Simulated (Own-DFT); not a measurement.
# Shaking the atoms of 6H (3C twinned every three layers) SiC, 48 atoms (C24Si24)

These are calculations, not measurements. The program, named Own-DFT, is a retired in-house plane-wave density functional code that no person has reviewed. Each row is one single-point run on a periodic cell that was not relaxed, without spin or spin-orbit coupling.

Settings of every run: PBE; PseudoDojo norm-conserving scalar-relativistic files; cutoff 42 hartree; 5 x 5 x 2 k mesh centred on Gamma; Fermi-Dirac smearing of 0.1 eV.

Known limits: forces on such cells passed a denser k mesh, each cell not checked; stress not checked against mesh or cutoff.

Cell vectors in Å: (4.360, -4.360, 0.000); (0.000, 4.360, -4.360); (8.719, 8.719, 8.719). In each run every atom was moved at random and independently from its ideal site; u is the rms move along one axis. E is the free energy for each atom above the fitted value at u = 0, and F the rms of the force components.

```
run   u (Å)  E (meV/atom)  F (eV/Å)  largest force (eV/Å)  P (GPa)
  1  0.0290          33.7     0.838                  3.02     3.66
  2  0.0291          31.8     0.800                  2.74     3.61
  3  0.0541         104.4     1.509                  5.32     5.46
  4  0.0555         115.6     1.632                  4.94     5.68
  5  0.0638         149.8     1.828                  6.91     6.15
  6  0.0882             ?         ?                     ?        ?
  7  0.1006         396.7     3.209                 11.12    12.43
  8  0.1077         458.8     3.515                 10.57    14.56
```

## Worked fit

For small independent moves the energy grows as E = (3/2) K u², with K the mean stiffness felt by one atom. The runs with u up to 0.11 Å give K = 25.4 ± 0.6 eV/Å², with residuals divided by u² + 0.0006 Å², since the noise grows with the moves. The scatter is 4.4 meV/atom at u = 0.05 Å. The forces follow F = G u with G = 29.6 eV/Å²; no force at u = 0 is resolved. G exceeds K because the moves of its neighbours add to the force on an atom, and stiffness differs between atoms. The pressure follows P = 2.59 + 998 u² GPa: at fixed volume, shortened bonds push harder than stretched ones pull.

## Withheld run

Question: what energy and rms force should run 6 give?

The fit gives 296 ± 14 meV/atom and about 2.61 eV/Å. The calculation gave 317.1 meV/atom and 2.944 eV/Å.
